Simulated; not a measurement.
SnH:
```yaml
crystal:
  lattice:
    - [4.71749, 0.00000, 0.00000]
    - [-2.35875, 4.08547, 0.00000]
    - [0.00000, 0.00000, 35.00000]
  atoms:
    - { symbol: Sn, position: [0.33333, 0.66667, 0.48827] }
    - { symbol: Sn, position: [0.66667, 0.33333, 0.51173] }
    - { symbol: H, position: [0.33333, 0.66667, 0.43863] }
    - { symbol: H, position: [0.66667, 0.33333, 0.56137] }
```
Free-standing layer in the xy plane with vacuum along z and no interaction between images.

In-plane strain on the PBE-relaxed layer, atoms relaxed; the unnamed program at the PBE level (PAW). Strained cells keep their symmetry and size, so buckling under compression is not allowed; words on stability below refer to the unstrained layer.

```tsv
strain x / y (%)	ΔE (meV/atom)	tension xx (N/m)	tension yy (N/m)	thickness (Å)
-4 / -4	(withheld)	(withheld)	(withheld)	(withheld)
-2 / -2	4.6	-0.80	-0.80	4.34
-1 / 0	0.4	-0.30	-0.09	4.30
0 / 0	0.0	0.00	0.00	4.30
1 / 0	0.4	0.28	0.08	4.29
2 / 2	4.2	0.67	0.67	4.26
4 / 4	(withheld)	(withheld)	(withheld)	(withheld)
```

### Question
Complete the blanks.

### Answer

- -4 / -4, ΔE (meV/atom): 19.3
- -4 / -4, tension xx (N/m): -1.73
- -4 / -4, tension yy (N/m): -1.73
- -4 / -4, thickness (Å): 4.38
- 4 / 4, ΔE (meV/atom): 16.1
- 4 / 4, tension xx (N/m): 1.17
- 4 / 4, tension yy (N/m): 1.17
- 4 / 4, thickness (Å): 4.22

Space group P-3m1 (capped honeycomb (chair)-type). The layer was typed in or built on a layer type; whether it exists free-standing was not checked. The PBE relaxation kept the symmetry of its start; whether a distortion lowers the energy is not shown. Spin–orbit coupling is left out wherever it is not named.

Potentials: the later of the program's two PAW sets.
